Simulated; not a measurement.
Li3Sb:
```
CELL_PARAMETERS angstrom
      0.00000     3.27479     3.27479
      3.27479     0.00000     3.27479
      3.27479     3.27479     0.00000
ATOMIC_POSITIONS crystal
  Li 0.50000 0.50000 0.50000
  Li 0.75000 0.75000 0.75000
  Li 0.25000 0.25000 0.25000
  Sb 0.00000 0.00000 0.00000
```

Relaxed with PBE.

Question: Which orbitals make up the states near the band edges in PBE in a plane-wave PAW code?

Answer: Top 1 eV of the valence band: Sb 5p 91 %, outside the projected shells 6 %. Bottom 1 eV of the conduction band: Li 2s 71 %, Sb 5p 6 %, Sb 5s 6 %, outside the projected shells 16 %. Projections are on Löwdin-orthogonalised atomic valence shells; empty p or d shells of many metals are not among them.

Question: Tabulate the density of states.

Answer: States/eV per cell of 4 atoms, in 0.25 eV bins, energy from the valence-band maximum.

```csv
E (eV),total,Sb 5p,Li 2s,Sb 5s
-7.85,0.00,0.00,0.00,0.00
-7.60,0.00,0.00,0.00,0.00
-7.35,0.00,0.00,0.00,0.00
-7.10,0.00,0.00,0.00,0.00
-6.85,0.00,0.00,0.00,0.00
-6.60,0.00,0.00,0.00,0.00
-6.35,0.00,0.00,0.00,0.00
-6.10,0.00,0.00,0.00,0.00
-5.85,0.00,0.00,0.00,0.00
-5.60,0.00,0.00,0.00,0.00
-5.35,0.00,0.00,0.00,0.00
-5.10,0.00,0.00,0.00,0.00
-4.85,0.00,0.00,0.00,0.00
-4.60,0.00,0.00,0.00,0.00
-4.35,0.00,0.00,0.00,0.00
-4.10,0.00,0.00,0.00,0.00
-3.85,0.07,0.04,0.03,0.00
-3.60,0.84,0.50,0.31,0.01
-3.35,1.88,1.19,0.60,0.04
-3.10,2.82,1.86,0.78,0.09
-2.85,1.10,0.75,0.25,0.06
-2.60,1.56,1.14,0.30,0.05
-2.35,1.73,1.33,0.28,0.04
-2.10,2.34,1.90,0.27,0.04
-1.85,2.24,1.86,0.21,0.03
-1.60,2.06,1.73,0.16,0.03
-1.35,1.91,1.63,0.11,0.02
-1.10,1.74,1.52,0.07,0.02
-0.85,1.58,1.42,0.05,0.01
-0.60,1.11,1.01,0.02,0.01
-0.35,0.73,0.68,0.01,0.01
-0.10,0.28,0.27,0.00,0.00
0.15,0.00,0.00,0.00,0.00
0.40,0.00,0.00,0.00,0.00
0.65,0.00,0.00,0.00,0.00
0.90,0.13,0.00,0.11,0.01
1.15,0.30,0.02,0.23,0.02
1.40,0.47,0.03,0.33,0.03
1.65,0.68,0.04,0.44,0.04
1.90,1.02,0.06,0.60,0.05
2.15,1.94,0.08,0.89,0.10
2.40,2.52,0.09,0.96,0.19
2.65,1.84,0.10,0.52,0.19
2.90,1.43,0.10,0.40,0.09
3.15,2.68,0.15,0.93,0.06
3.40,2.22,0.18,0.84,0.04
3.65,2.10,0.18,0.77,0.05
3.90,2.05,0.18,0.66,0.05
4.15,1.65,0.15,0.43,0.04
4.40,1.61,0.15,0.40,0.04
4.65,1.88,0.17,0.48,0.03
4.90,2.29,0.22,0.61,0.04
5.15,1.59,0.16,0.37,0.03
5.40,1.60,0.17,0.39,0.03
```

Space group Fm-3m. The first step of the workflow began from a Materials Project structure, measured or hypothetical; the Crystallography Open Database files this formula in space group No. 225, but the cells were not matched. Whether it is the stable phase at ambient conditions was not checked. The cell was relaxed with PBE under the symmetry of its start; its stability against distortions is not shown here. Scalar-relativistic: spin–orbit coupling is off unless named, which matters more the heavier the elements.

Potentials: the later of the program's two PAW sets.
